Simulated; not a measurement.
Relaxed-ion elastic tensor of NaNbO$_{3}$ (cubic perovskite, Pm-3m) in GPa (Voigt order), PBE in a plane-wave PAW code; density 4.33 g/cm³, 12.57 Å³ per atom.

```
 403  71.2  71.2   0.0   0.0   0.0
71.2   403  71.2   0.0   0.0   0.0
71.2  71.2   403   0.0   0.0   0.0
 0.0   0.0   0.0  74.6   0.0   0.0
 0.0   0.0   0.0   0.0  74.6   0.0
 0.0   0.0   0.0   0.0   0.0  74.6
```

**Question.** Is the crystal mechanically stable?

**Answer.** Yes: the smallest eigenvalue of C is 74.6 GPa.

**Question.** Work out the Voigt, Reuss and Hill averages.

**Answer.** K_V = 182, K_R = 182, K_H = 182; G_V = 111, G_R = 95.7, G_H = 103 GPa.

**Question.** Give Young's modulus, Poisson's ratio, Pugh's ratio and the universal anisotropy index.

**Answer.** E = 9KG/(3K + G) = 261 GPa; ν = 0.26; K/G = 1.76 (near the Pugh limit of 1.75, no verdict); A_U = 5G_V/G_R + K_V/K_R − 6 = 0.81.

**Question.** Estimate the sound speeds and the Debye temperature.

**Answer.** v_l = √((K + 4G/3)/ρ) = 8590 m/s, v_t = √(G/ρ) = 4890 m/s, mean 5430 m/s; Θ = (h/k)(3n/4πV)^(1/3) v_m = 695 K.

**Question.** Give the Zener ratio and Young's modulus along [100], [110] and [111].

**Answer.** A = 2C44/(C11 − C12) = 0.45; 1/E = S11 − 2(S11 − S12 − S44/2)Γ with Γ = 0, 1/4, 1/3 gives 381, 224, 197 GPa.

This is a known high-temperature phase of the composition, computed here at zero pressure and temperature. The cell was relaxed with PBE under the symmetry of its start. At this level the phase is dynamically unstable (imaginary phonons). No spin polarisation was allowed.

Potentials: the later of the program's two PAW sets.
